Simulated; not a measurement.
A: ZnGeP2 (chalcopyrite), a = b = 5.424 Å, c = 10.709 Å, α = β = γ = 90.00°
B: BeO (wurtzite), a = 2.693 Å, b = 2.693 Å, c = 4.373 Å, α = 90.00°, β = 90.00°, γ = 120.00°
C: Be (hcp, Mg type), a = 2.2571 Å, b = 2.2571 Å, c = 3.5529 Å, α = 90.00°, β = 90.00°, γ = 120.00°

Scan: energy against volume (even scaling of the relaxed cell, symmetry kept). All come from one method, each on a k mesh of its own. All were relaxed with their symmetry unable to fall. Relaxed ZnGeP2 has the space group of a phase filed in the COD or a table of measured cells, and wasn't matched to it further.

Q: Order them by bulk modulus at fixed cell shape (fitted) (lowest first) at the level PBEsol (plane waves to 420 eV, PAW, scalar-relativistic).

A: A (83.3 GPa), C (124 GPa), B (218 GPa)

(Under strain, the slope of the energy per volume gives the stress and its curvature an elastic modulus.)
